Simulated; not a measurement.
**BaZnSO: vacancy hop by nudged elastic band**

The input file (plane waves):

```yaml
crystal:
  lattice:
    - [8.000364, 0.0, 0.0]
    - [2.000091, -6.489151, 0.0]
    - [0.0, 0.0, -6.17661]
  atoms:
    - { symbol: Ba, position: [0.19353891, 0.21864984, 0.74665505] }
    - { symbol: Ba, position: [0.30013402, 0.78743675, 0.25781827] }
    - { symbol: Zn, position: [0.04585961, 0.80511631, 0.75123013] }
    - { symbol: Zn, position: [0.44928899, 0.19559695, 0.24870333] }
    - { symbol: S, position: [0.34818421, 0.60990509, 0.75316027] }
    - { symbol: S, position: [0.15161592, 0.38504021, 0.25598118] }
    - { symbol: O, position: [0.00184856, 0.00341266, 0.49464537] }
    - { symbol: Ba, position: [0.69381922, 0.21778827, 0.75055689] }
    - { symbol: Ba, position: [0.80083061, 0.78542453, 0.24971149] }
    - { symbol: Zn, position: [0.54513305, 0.80466539, 0.75506947] }
    - { symbol: Zn, position: [0.95197636, 0.19361928, 0.24709984] }
    - { symbol: S, position: [0.84626195, 0.60436361, 0.75130414] }
    - { symbol: S, position: [0.65005678, 0.39299044, 0.24826608] }
    - { symbol: O, position: [0.50111647, -0.00038594, -0.00162476] }
    - { symbol: O, position: [0.50256603, 0.00066393, 0.49437386] }
kpoints:
  mp_grid: { grid: [2, 2, 2] }
magnetization:
  spin_polarized: false
scf:
  occupations: { method: fermi_dirac, width: 0.1 }
hamiltonian:
  pseudopotentials: { kind: paw }
  xc: pbe
basis:
  ecutwfc: 420
neb:
  images: 3
  relax_end_points: true
  climbing: true
  f_tol: 0.05
  max_iterations: 40
  order_check: false
  final_atoms:
    - { symbol: Ba, position: [0.19353891, 0.21864984, 0.74665505] }
    - { symbol: Ba, position: [0.30013402, 0.78743675, 0.25781827] }
    - { symbol: Zn, position: [0.04585961, 0.80511631, 0.75123013] }
    - { symbol: Zn, position: [0.44928899, 0.19559695, 0.24870333] }
    - { symbol: S, position: [0.34818421, 0.60990509, 0.75316027] }
    - { symbol: S, position: [0.15161592, 0.38504021, 0.25598118] }
    - { symbol: O, position: [0.00287996, -0.0020448, 0.00150448] }
    - { symbol: Ba, position: [0.69381922, 0.21778827, 0.75055689] }
    - { symbol: Ba, position: [0.80083061, 0.78542453, 0.24971149] }
    - { symbol: Zn, position: [0.54513305, 0.80466539, 0.75506947] }
    - { symbol: Zn, position: [0.95197636, 0.19361928, 0.24709984] }
    - { symbol: S, position: [0.84626195, 0.60436361, 0.75130414] }
    - { symbol: S, position: [0.65005678, 0.39299044, 0.24826608] }
    - { symbol: O, position: [0.50111647, -0.00038594, -0.00162476] }
    - { symbol: O, position: [0.50256603, 0.00066393, 0.49437386] }
```

Launch command:

```bash
dft run input.yaml --threads 4 --pin off --max-ram 8192MiB --backend cpu --events-out ev --progress --plain --runs-dir out
```

Origin of the cell: a database entry, scaled a little.

The cell is 2×1×1 cells of BaZnSO with one O taken out; atom 7 (O) hops into the empty site, 3.05 Å away before the end points are relaxed. All atoms were shaken by about 0.02 Å first.

Output (shortened):

```
Warning: neb: disabling space-group detection — the band's intermediate images generally break the endpoint symmetry, so no spatial operation reduces the k-mesh or symmetrises the density, ex […]
Pseudopotentials: kind: paw
Pseudopotential: Ba, paw, valence charge 10, recommended cutoff 420 eV (normal), Ba.paw
Pseudopotential: Zn, paw, valence charge 12, recommended cutoff 420 eV (normal), Zn.paw
Pseudopotential: S, paw, valence charge 6, recommended cutoff 420 eV (normal), S.paw
Pseudopotential: O, paw, valence charge 6, recommended cutoff 420 eV (normal), O.paw
Functional definition: PBE
  exchange = pbe_x(kappa = kappa, mu = beta*pi^2/3)
  correlation = pbe_c(beta = beta)
parallel-image band execution: 3 concurrent image workers
NEB image 0
Crystal: 15 atoms, lattice volume = 320.662 Å³
[… 12 lines left out …]
Initial density: superposition of atomic densities (neutral atoms: chi_scale 0, normalization atom), corrected by the library's trained network
Functional: x = pbe(κ = 0.804, μ = 0.219515), c = pbe(β = 0.066725)
SCF iter   1: F=—  HF=-42401.492551 eV  Δρ=2.64e-3  dr2=3.78e-2
SCF iter   2: F=—  HF=-42401.488690 eV  Δρ=1.54e-3  dr2=1.00e-2
SCF iter   3: F=—  HF=-42401.487784 eV  Δρ=8.73e-4  dr2=3.38e-3
[… 3 lines left out …]
SCF iter   7: F=—  HF=-42401.487388 eV  Δρ=1.87e-5  dr2=1.19e-6
SCF iter   8: F=—  HF=-42401.487389 eV  Δρ=8.63e-6  dr2=2.28e-7
SCF iter   9: F=-42401.487389 eV  HF=-42401.487389 eV  Δρ=6.24e-6  dr2=8.29e-8
NEB iter   1: max|band force component| = 1.793e2 eV/Å  barrier→ = 39.2210 eV  barrier← = 39.2211 eV  Δτ_max = 0.2000 Å  (51 SCF iters)
NEB iter   2: max|band force component| = 4.382e1 eV/Å  barrier→ = 8.4934 eV  barrier← = 8.4935 eV  Δτ_max = 0.1982 Å  (30 SCF iters)
NEB iter   3: max|band force component| = 2.524e1 eV/Å  barrier→ = 4.9573 eV  barrier← = 4.9574 eV  Δτ_max = 0.2000 Å  (31 SCF iters)
NEB iter   4: max|band force component| = 1.268e1 eV/Å  barrier→ = 2.6279 eV  barrier← = 2.6280 eV  Δτ_max = 0.1986 Å  (31 SCF iters)
NEB iter   5: max|band force component| = 5.384e0 eV/Å  barrier→ = 1.5475 eV  barrier← = 1.5476 eV  Δτ_max = 0.1425 Å  (30 SCF iters)
NEB iter   6: max|band force component| = 2.145e0 eV/Å  barrier→ = 1.1804 eV  barrier← = 1.1804 eV  Δτ_max = 0.0821 Å  (27 SCF iters)
NEB iter   7: max|band force component| = 5.072e-1 eV/Å  barrier→ = 1.0558 eV  barrier← = 1.0559 eV  Δτ_max = 0.1935 Å  (25 SCF iters)
NEB iter   8: max|band force component| = 1.248e0 eV/Å  barrier→ = 1.4237 eV  barrier← = 1.4238 eV  Δτ_max = 0.1000 Å  (29 SCF iters)
NEB iter   9: max|band force component| = 3.061e-1 eV/Å  barrier→ = 1.0593 eV  barrier← = 1.0594 eV  CI = image 2  Δτ_max = 0.0842 Å  (26 SCF iters)
NEB iter  10: max|band force component| = 1.406e-1 eV/Å  barrier→ = 1.0390 eV  barrier← = 1.0391 eV  CI = image 2  Δτ_max = 0.0293 Å  (25 SCF iters)
NEB iter  11: max|band force component| = 5.949e-2 eV/Å  barrier→ = 1.0344 eV  barrier← = 1.0345 eV  CI = image 2  Δτ_max = 0.0129 Å  (22 SCF iters)
NEB iter  12: max|band force component| = 4.876e-2 eV/Å  barrier→ = 1.0336 eV  barrier← = 1.0337 eV  CI = image 2  Δτ_max = 0.0000 Å  (21 SCF iters)
--- NEB band (5 images, 12 band iterations, 348 SCF iterations, 119 more in tests of the images' electronic states and relaxations of end points) ---
  forward barrier  = 1.033646 eV
  backward barrier = 1.033740 eV
  lagrangian_above_aufbau_ev (what the smearing adds, to first order; not taken off the barriers): saddle image -0.000636 eV, end points -0.000096 and -0.000096 eV
  climbing image's point = of an order that was not read
  energies are F+E_penalty+E_count in eV, relative to image 0
  image     s (Å)  Δ vs image 0  max|band force component| (eV/Å)
      0    0.0000      0.000000                                 —
      1    0.9142      0.428069                          4.876e-2
  *   2    1.8285      1.033646                          1.667e-2
      3    2.7423      0.429131                          3.387e-2
      4    3.6562     -0.000094                                 —
```

The converged band:

| image | path over all atoms (Å) | ΔF (eV) | O x | y | z (Å) |
| --- | --- | --- | --- | --- | --- |
| 0 | 0.00 | 0.000 | -0.01 | 0.00 | -3.09 |
| 1 | 0.91 | 0.428 | 0.02 | 0.44 | -2.43 |
| 2 | 1.83 | 1.034 | 0.03 | 0.56 | -1.55 |
| 3 | 2.74 | 0.429 | 0.02 | 0.44 | -0.67 |
| 4 | 3.66 | 0.000 | 0.00 | 0.00 | 0.00 |

Relaxed start, forces in eV/Å:

```xyz
15
Lattice="8.000 0.000 0.000 2.000 -6.489 0.000 0.000 0.000 -6.177" Properties=species:S:1:pos:R:3:forces:R:3 pbc="T T T" image=0
Ba    2.039   -1.499   -4.490    0.000    0.003   -0.004
Ba    4.062   -5.013   -1.668    0.000    0.000    0.003
Zn    1.985   -5.511   -4.942    0.000    0.000    0.004
Zn    3.984   -1.266   -1.485    0.002   -0.004   -0.001
S     3.958   -4.073   -4.705    0.002    0.000   -0.004
S     1.954   -2.431   -1.451   -0.003    0.004    0.001
O    -0.006   -0.001   -3.090   -0.004    0.004   -0.004
Ba    5.916   -1.478   -4.515    0.003    0.000   -0.006
Ba    7.944   -4.993   -1.691    0.001   -0.002    0.003
Zn    5.998   -5.225   -4.691   -0.003    0.000   -0.002
Zn    7.997   -0.984   -1.246    0.003   -0.003    0.008
S     8.029   -4.062   -4.729    0.003   -0.003   -0.002
S     6.024   -2.420   -1.476   -0.004    0.002   -0.001
O     3.993   -0.010    0.008   -0.001   -0.001    0.002
O     3.991    0.003   -3.084    0.001    0.000    0.002
```

Highest image (2), forces in eV/Å:

```xyz
15
Lattice="8.000 0.000 0.000 2.000 -6.489 0.000 0.000 0.000 -6.177" Properties=species:S:1:pos:R:3:forces:R:3 pbc="T T T" image=2
Ba    2.148   -1.598   -4.637    0.015   -0.003   -0.002
Ba    4.175   -4.927   -1.546   -0.004   -0.012    0.004
Zn    1.949   -5.676   -4.625    0.000   -0.008    0.000
Zn    3.960   -1.208   -1.548    0.013   -0.005    0.003
S     3.968   -4.122   -4.633    0.001    0.010   -0.002
S     1.978   -2.471   -1.547   -0.013    0.008    0.000
O     0.033    0.564   -1.550    0.004    0.015    0.000
Ba    5.777   -1.562   -4.636    0.005   -0.001   -0.003
Ba    7.868   -4.947   -1.544    0.006   -0.017    0.004
Zn    6.012   -5.228   -4.634    0.001   -0.012   -0.004
Zn    8.040   -1.272   -1.555   -0.006   -0.002    0.001
S     7.982   -4.007   -4.632   -0.002    0.001   -0.002
S     6.024   -2.356   -1.547    0.013    0.004    0.000
O     3.978   -0.065    0.043   -0.017    0.009    0.002
O     3.977   -0.070   -3.141   -0.016    0.013    0.000
```

Relaxed end, forces in eV/Å:

```xyz
15
Lattice="8.000 0.000 0.000 2.000 -6.489 0.000 0.000 0.000 -6.177" Properties=species:S:1:pos:R:3:forces:R:3 pbc="T T T" image=4
Ba    2.035   -1.498   -4.786    0.000   -0.001    0.002
Ba    4.064   -5.012   -1.431    0.006    0.002   -0.003
Zn    1.987   -5.507   -4.332   -0.003    0.001   -0.004
Zn    3.983   -1.264   -1.604   -0.002   -0.005   -0.005
S     3.960   -4.068   -4.570   -0.006    0.000    0.002
S     1.952   -2.429   -1.649    0.008    0.002   -0.001
O    -0.005   -0.003   -0.004   -0.003   -0.004    0.002
Ba    5.920   -1.477   -4.759    0.003    0.000    0.000
Ba    7.942   -4.993   -1.409   -0.006   -0.003   -0.002
Zn    5.997   -5.224   -4.577    0.006    0.004    0.003
Zn    7.998   -0.982   -1.852    0.001    0.006   -0.004
S     8.030   -4.062   -4.547   -0.004   -0.001    0.002
S     6.023   -2.417   -1.622   -0.001   -0.002    0.001
O     3.991   -0.011    0.007   -0.001   -0.001    0.000
O     3.991    0.020   -3.074    0.002    0.001    0.008
```

Barrier of this path: 1.03 eV forwards, 1.03 eV backwards, after 12 band iterations.

Caveats: the k mesh is coarse if the cell is a metal; a small cell with a neutral vacancy and no spin, whose shape can make like sites unlike; the cell is held at a rescaled volume, and strain moves barriers; the hop was drawn among near neighbours and need not be the easiest path; few images and a loose tolerance, and neither the top nor the ends were tested for their order; another atom moves far along the path.

Time: 4.3 min on 4 threads of Arm Neoverse V1, with other jobs on the host, peak memory 1.5 GiB, from the program's own first density.
